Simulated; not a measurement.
Input file for the program:

Input:
```yaml
crystal:
  lattice:
    - [0.0, 2.8615, 2.8615]
    - [2.8615, 0.0, 2.8615]
    - [2.8615, 2.8615, 0.0]
  atoms:
    - { symbol: Li, position: [0.25, 0.25, 0.25] }
    - { symbol: Li, position: [0.75, 0.75, 0.75] }
    - { symbol: S, position: [0.0, 0.0, 0.0] }
kpoints:
  mp_grid: { grid: [7, 7, 7] }
basis: { xc_grid: 2 }
hamiltonian:
  xc: lda
  pseudopotentials: { kind: paw }
scf:
  occupations: { method: gaussian, width: 0.05 }
relax:
  f_tol: 0.02
  max_steps: 150
  cell: {}
output: { eigenvalues: true }
```

Output (shortened):

```
Pseudopotential: Li, paw, valence charge 3
Pseudopotential: S, paw, valence charge 6
Functional definition: SPW92
Crystal: 3 atoms, lattice volume = 46.861 Å³
Basis set: ecut = 420 eV, 941 PW (Γ), exchange–correlation on 60×60×60 points (8 copies of the dense FFT grid, shifted against one another)
Bands: 10, of which v1, the nominal top of the filled ones, is band 6 counted from 1 (5 counted from 0)
Symmetry: 48 space group operations
Space group: Fm-3m (ITA 225), of the structure as read, at distance tolerance 3.6e-5 Å
k-points: 20 of 343
SCF iter   1: F=—  HF=-1277.026344 eV  |F-HF|=—  |Δ(HF+E_count)|=         —  Δρ=5.87e-3  dr2=9.96e-3  ethr=1.77e-3  ⟨swp⟩=4.2  Hψ=1220  notcnv=0
preconditioner: auto → none
SCF iter   2: F=—  HF=-1277.016246 eV  |F-HF|=—  |Δ(HF+E_count)|=   1.01e-2  Δρ=2.57e-3  dr2=1.25e-3  ethr=8.30e-5  ⟨swp⟩=2.0  Hψ=541  notcnv=0
SCF iter   3: F=—  HF=-1277.014578 eV  |F-HF|=—  |Δ(HF+E_count)|=   1.67e-3  Δρ=6.82e-4  dr2=4.16e-4  ethr=1.04e-5  ⟨swp⟩=2.0  Hψ=353  notcnv=0
SCF iter   4: F=—  HF=-1277.014439 eV  |F-HF|=—  |Δ(HF+E_count)|=   1.39e-4  Δρ=1.04e-4  dr2=3.29e-6  ethr=3.47e-6  ⟨swp⟩=2.1  Hψ=264  notcnv=0
SCF iter   5: F=—  HF=-1277.014438 eV  |F-HF|=—  |Δ(HF+E_count)|=   1.45e-6  Δρ=1.31e-5  dr2=6.52e-8  ethr=2.74e-8  ⟨swp⟩=2.4  Hψ=288  notcnv=0
SCF iter   6: F=-1277.014438 eV  HF=-1277.014438 eV  |F-HF|=8.41e-12  |Δ(HF+E_count)|=   2.14e-8  Δρ=9.28e-7  dr2=9.86e-11  ethr=5.44e-10  ⟨swp⟩=2.3  Hψ=678  notcnv=0
SCF 1 converged in 6 iterations: F = -1277.014438 eV  dr2 = 9.86e-11
relax step   1: F+E_penalty+E_count = -1277.01443750 eV  Δ(F+E_penalty+E_count) = +0.000e0 eV  max|allowed force component| = 1.696e-17 eV/Å  Δτ_max = 0.0000 Å  P = -3.251 GPa  Ω = 46.861 Å³  (6 SCF iters, dr2 threshold 1.00e-7 eV, accepted)
Crystal: 3 atoms, lattice volume = 44.427 Å³
Basis set: ecut = 420 eV, 893 PW (Γ), exchange–correlation on 60×60×60 points (8 copies of the dense FFT grid, shifted against one another)
iter 1 solved again at ethr=5.54e-6 eV; its pass at ethr=3.10e-3 eV (dr2=6.64e-4 eV) is discarded
SCF iter   1: F=—  HF=-1277.049775 eV  |F-HF|=—  |Δ(HF+E_count)|=         —  Δρ=9.20e-4  dr2=6.55e-4  ethr=5.54e-6  ⟨swp⟩=1.0  Hψ=1535  notcnv=0
preconditioner: auto → none
SCF iter   2: F=—  HF=-1277.049689 eV  |F-HF|=—  |Δ(HF+E_count)|=   8.58e-5  Δρ=4.36e-4  dr2=1.28e-4  ethr=5.46e-6  ⟨swp⟩=2.0  Hψ=259  notcnv=0
SCF iter   3: F=—  HF=-1277.049694 eV  |F-HF|=—  |Δ(HF+E_count)|=   4.71e-6  Δρ=1.51e-4  dr2=1.87e-5  ethr=1.07e-6  ⟨swp⟩=2.0  Hψ=320  notcnv=0
SCF iter   4: F=-1277.049689 eV  HF=-1277.049689 eV  |F-HF|=4.40e-8  |Δ(HF+E_count)|=   4.87e-6  Δρ=1.40e-5  dr2=5.10e-8  ethr=2.50e-9  ⟨swp⟩=3.9  Hψ=949  notcnv=0
SCF 2 converged in 4 iterations: F = -1277.049689 eV  dr2 = 5.10e-8
relax step   2: F+E_penalty+E_count = -1277.04968926 eV  Δ(F+E_penalty+E_count) = -3.525e-2 eV  max|allowed force component| = 9.714e-17 eV/Å  Δτ_max = 0.0000 Å  P = -1.287 GPa  Ω = 44.427 Å³  energy of the carried Pulay correction = +9.664e-5 eV  (4 SCF …
Crystal: 3 atoms, lattice volume = 42.966 Å³
Basis set: ecut = 420 eV, 869 PW (Γ), exchange–correlation on 60×60×60 points (8 copies of the dense FFT grid, shifted against one another)
iter 1 solved again at ethr=2.45e-6 eV; its pass at ethr=3.10e-3 eV (dr2=2.94e-4 eV) is discarded
SCF iter   1: F=—  HF=-1277.055028 eV  |F-HF|=—  |Δ(HF+E_count)|=         —  Δρ=6.17e-4  dr2=2.88e-4  ethr=2.45e-6  ⟨swp⟩=1.2  Hψ=1535  notcnv=0
preconditioner: auto → none
SCF iter   2: F=—  HF=-1277.054988 eV  |F-HF|=—  |Δ(HF+E_count)|=   4.07e-5  Δρ=2.85e-4  dr2=5.09e-5  ethr=2.40e-6  ⟨swp⟩=2.1  Hψ=267  notcnv=0
SCF iter   3: F=—  HF=-1277.054989 eV  |F-HF|=—  |Δ(HF+E_count)|=   1.62e-6  Δρ=9.56e-5  dr2=7.31e-6  ethr=4.24e-7  ⟨swp⟩=2.0  Hψ=320  notcnv=0
SCF iter   4: F=-1277.054988 eV  HF=-1277.054988 eV  |F-HF|=1.40e-8  |Δ(HF+E_count)|=   1.38e-6  Δρ=8.18e-6  dr2=1.60e-8  ethr=2.50e-9  ⟨swp⟩=3.0  Hψ=724  notcnv=0
SCF 3 converged in 4 iterations: F = -1277.054988 eV  dr2 = 1.60e-8
relax step   3: F+E_penalty+E_count = -1277.05498800 eV  Δ(F+E_penalty+E_count) = -5.299e-3 eV  max|allowed force component| = 7.556e-17 eV/Å  Δτ_max = 0.0000 Å  P = +0.179 GPa  Ω = 42.966 Å³  energy of the carried Pulay correction = +1.572e-4 eV  (4 SCF …
Crystal: 3 atoms, lattice volume = 43.139 Å³
iter 1 solved again at ethr=3.88e-8 eV; its pass at ethr=3.10e-3 eV (dr2=4.66e-6 eV) is discarded
SCF iter   1: F=—  HF=-1277.055074 eV  |F-HF|=—  |Δ(HF+E_count)|=         —  Δρ=7.73e-5  dr2=4.48e-6  ethr=3.88e-8  ⟨swp⟩=2.0  Hψ=1473  notcnv=0
preconditioner: auto → none
SCF iter   2: F=—  HF=-1277.055073 eV  |F-HF|=—  |Δ(HF+E_count)|=   9.88e-7  Δρ=3.39e-5  dr2=7.12e-7  ethr=3.74e-8  ⟨swp⟩=2.5  Hψ=279  notcnv=0
SCF iter   3: F=—  HF=-1277.055073 eV  |F-HF|=—  |Δ(HF+E_count)|=   5.70e-8  Δρ=1.14e-5  dr2=1.03e-7  ethr=5.94e-9  ⟨swp⟩=2.0  Hψ=321  notcnv=0
SCF iter   4: F=-1277.055073 eV  HF=-1277.055073 eV  |F-HF|=2.61e-10  |Δ(HF+E_count)|=   1.69e-8  Δρ=1.16e-6  dr2=3.44e-10  ethr=6.71e-10  ⟨swp⟩=4.0  Hψ=568  notcnv=0
SCF 4 converged in 4 iterations: F = -1277.055073 eV  dr2 = 3.44e-10
relax step   4: F+E_penalty+E_count = -1277.05507310 eV  Δ(F+E_penalty+E_count) = -8.510e-5 eV  max|allowed force component| = 6.129e-17 eV/Å  Δτ_max = 0.0000 Å  P = -0.008 GPa  Ω = 43.139 Å³  energy of the carried Pulay correction = +1.499e-4 eV  (4 SCF …
Crystal: 3 atoms, lattice volume = 43.139 Å³
Basis set: ecut = 420 eV, 869 PW (Γ), exchange–correlation on 54×54×54 points (8 copies of the dense FFT grid, shifted against one another)
iter 1 solved again at ethr=2.51e-8 eV; its pass at ethr=3.10e-3 eV (dr2=3.02e-6 eV) is discarded
SCF iter   1: F=—  HF=-1277.054909 eV  |F-HF|=—  |Δ(HF+E_count)|=         —  Δρ=3.63e-5  dr2=6.45e-8  ethr=2.51e-8  ⟨swp⟩=3.0  Hψ=1835  notcnv=0
preconditioner: auto → none
SCF iter   2: F=—  HF=-1277.054908 eV  |F-HF|=—  |Δ(HF+E_count)|=   1.32e-6  Δρ=1.83e-5  dr2=1.71e-8  ethr=5.37e-10  ⟨swp⟩=1.9  Hψ=245  notcnv=0
SCF iter   3: F=—  HF=-1277.054908 eV  |F-HF|=—  |Δ(HF+E_count)|=   2.56e-8  Δρ=8.69e-7  dr2=9.70e-11  ethr=1.43e-10  ⟨swp⟩=2.1  Hψ=243  notcnv=0
SCF iter   4: F=—  HF=-1277.054908 eV  |F-HF|=—  |Δ(HF+E_count)|=  4.43e-11  Δρ=2.36e-7  dr2=3.50e-11  ethr=1.00e-12  ⟨swp⟩=5.7  Hψ=746  notcnv=0
SCF iter   5: F=-1277.054908 eV  HF=-1277.054908 eV  |F-HF|=2.27e-13  |Δ(HF+E_count)|=  1.23e-11  Δρ=2.28e-8  dr2=1.25e-13  ethr=1.00e-12  ⟨swp⟩=5.0  Hψ=675  notcnv=0
SCF 5 converged in 5 iterations: F = -1277.054908 eV  dr2 = 1.25e-13
relax step   5: F+E_penalty+E_count = -1277.05490787 eV  Δ(F+E_penalty+E_count) = +1.652e-4 eV  max|allowed force component| = 7.170e-17 eV/Å  Δτ_max = 0.0000 Å  P = -0.006 GPa  Ω = 43.139 Å³  stress off target by 6.15e-3 GPa  SCF on the basis re-selected at …
basis re-selected at this cell: Δ(F+E_penalty+E_count) = +1.652e-4 eV, ΔP = +0.002 GPa vs the last step
the relaxation is at rest under the 48 symmetry operations that the run kept from its start: a minimum is not shown …
SCF converged after 5 iterations
Stability not checked: this state was not tested for a lower state beside it, because too few of the mixer's solves of this state at the end of the SCF gave a …
Free energy (F): -1277.054908 eV
Harris-Foulkes:  -1277.054908 eV  (|F-HF|=2.27e-13)
Internal energy: -1277.054908 eV  (E = F + TS)
E sigma→0 (E₀):  -1277.054908 eV
Fermi energy:    4.287722 eV
--- Per-component energies (eV) ---
  E_band       = -170.835167
  E_kinetic    = 154.202256
  E_local      = -356.420721  (includes V_loc(G=0)·N_el)
  E_nonlocal   = -36.569886
  E_hartree    = 107.246744
  E_xc         = -119.433320
  E_vxc        = -117.955445  (∫ρ·V_xc dr)
  E_paw        = -606.013186  (= ΣΔE_a)
  E_vpaw       = -28.584890  (= ΣTr[D̂ρ^β])
  E_aug_tail   = 0.000032  (compensation charges beyond the density's cutoff)
  E_ewald      = -420.220023
  E_core_change = 0.153198  (= ΣΔE_core)
  E_smearing   =  0.000000  (= −TS)
  E_closure    = 0.000000  (closes the sum)
  Σ components = -1277.054908   (vs F -1277.054908, Δ=0.00e0)
  [band-id]    e_kinetic+e_local+e_nonlocal+2·e_hartree+e_vxc+e_vpaw+e_augmentation_tail = -170.835167   (vs E_band -170.835167, Δ=5.86e-7)
--- Forces (eV/Å), atoms counted from 1 ---
  atom   1  Li     0.00000000     0.00000000     0.00000000
  atom   2  Li     0.00000000     0.00000000     0.00000000
  atom   3  S      0.00000000     0.00000000     0.00000000
  max |Σ_I F_I| component: 1.39e-17 eV/Å
--- Stress (GPa, compression-positive) ---
       -0.006152       0.000000       0.000000
        0.000000      -0.006152       0.000000
        0.000000       0.000000      -0.006152
  P = ⅓ Tr σ = -0.0062 GPa (-0.062 kbar)
--- Band table (eV; the first three rows and the last of 20) ---
  k-point 0: bands = ["-40.4120", "-40.3487", "-8.5274", "2.6507", "2.6507", "2.6507", "7.0685", "8.6723", "8.6723", "8.6723"]
  k-point 1: bands = ["-40.4086", "-40.3516", "-8.4464", "1.8230", "2.5209", "2.5209", "7.5905", "8.9903", "8.9903", "9.2286"]
  k-point 2: bands = ["-40.3992", "-40.3598", "-8.2478", "0.4718", "2.2690", "2.2690", "8.2994", "9.2796", "9.2796", "10.3812"]
  k-point 19: bands = ["-40.3798", "-40.3772", "-7.8993", "0.3265", "0.6099", "1.1248", "7.8395", "10.1507", "11.5474", "12.0848"]
--- Relaxed structure (4 steps of the walk, 4 accepted, 1 SCFs on fresh bases) ---
  F+E_penalty+E_count = -1277.05490787 eV   max|allowed force component| = 7.170e-17 eV/Å   (the final SCF, on the basis selected at the relaxed cell)
  cell:  # Å, volume = 43.1393 Å³
    - [0.0, 2.7836486067482293, 2.7836486067482293]
    - [2.7836486067482293, 0.0, 2.7836486067482293]
    - [2.7836486067482293, 2.7836486067482293, 0.0]
  atoms:
    - { symbol: Li, position: [0.25, 0.25, 0.25] }
    - { symbol: Li, position: [0.75, 0.75, 0.75] }
    - { symbol: S, position: [0.0, 0.0, 0.0] }
```

Cost: roughly 2.8 core-seconds on shared cores.

The LDA relaxation kept the symmetry of its start.

Potentials: the later of the program's two PAW sets.

The program is a plane-wave DFT code.
